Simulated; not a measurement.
A starting guess for TaN:

```xyz
4
Lattice="-1.3756 1.3756 4.6572 1.3756 -1.3756 4.6572 1.3756 1.3756 -4.6572" Properties=species:S:1:pos:R:3 pbc="T T T"
Ta     0.0000     0.0000     4.6572
Ta     1.3756     0.0000     2.3286
N      0.0000     0.0000     8.5320
N      0.0000     1.3756     1.5462
```

What pressure and largest force component does the unnamed program at the PBEsol level (PAW) find here?

101.3 GPa and 0.69 eV/Å.

Cell and atoms are relaxed under the start's symmetry. What changes?

The volume grows by 20.6 % and the energy changes by -511 meV/atom; space group I4_1md. Structure at the end of this first relaxation, on a 12×12×12 k-mesh:
```xyz
4
Lattice="-1.4441 1.4441 5.0980 1.4441 -1.4441 5.0980 1.4441 1.4441 -5.0980" Properties=species:S:1:pos:R:3 pbc="T T T"
Ta     0.0000     0.0000     5.0862
Ta     1.4441     0.0000     2.5372
N      0.0000     0.0000     9.3514
N      0.0000     1.4441     1.7044
```

A made-up cell: these elements were put on the sites of a structure type; neither database checked (COD, Materials Project) lists it. It is not the phase usual at ambient conditions (space group No. 189). Symmetry was held in the PBEsol (later HSE06) relaxation; its stability against distortions is not shown here. No spin polarisation was allowed. Spin–orbit coupling is left out wherever it is not named.

Potentials: the later of the program's two PAW sets.
